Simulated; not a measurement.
TeMo (CsCl type), relaxed and computed with several functionals (plane waves, PAW).

```
functional  a (Å)  ΔH_f (eV/atom)  B₀ by P(V) fit (GPa)
----------  -----  --------------  --------------------
PBE           ___             ___                   ___
PBEsol      3.295            0.25                   174
r²SCAN      3.322            0.41                   163
```

Task: What belongs in the gaps?

Result: 
- PBE, a (Å): 3.336
- PBE, ΔH_f (eV/atom): 0.35
- PBE, B₀ by P(V) fit (GPa): 155

Typed or built starts, not in the databases checked: TeMo, CsCl type. All cells were relaxed under the symmetry of their starts (and spin orders); stability against distortions was not tested throughout. Rows with no word on spin ran without spin polarisation. Scalar-relativistic: spin–orbit coupling is off unless named, which matters more the heavier the elements.

Potentials: the later of the program's two PAW sets.

The program is a plane-wave DFT code.

Formation energies count from the lowest solids of the elements computed at the same level, not from gases.
